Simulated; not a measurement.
In DFT-r²SCAN+D4 with PAW potentials, Zr in the bcc (W type) structure (Im-3m) relaxes to a = 3.576 Å.

Electronic character: metallic (no gap).

The bulk modulus is 88.8 GPa. The relaxed-ion elastic constants in GPa are C11 = 74.6, C12 = 94.6, C44 = 32.7.

This is a known high-temperature phase of the composition, computed here at zero pressure and temperature. The r²SCAN+D4 relaxation kept the symmetry of its start. At this level the phase is mechanically unstable. The run is not spin-polarised. The pairwise dispersion correction was not fitted to metals. As this level gives no gap, shear constants depend on the k-mesh and smearing (Fermi–Dirac, 0.1 eV here). Spin–orbit coupling is left out wherever it is not named.

Potentials: the later of the program's two PAW sets.
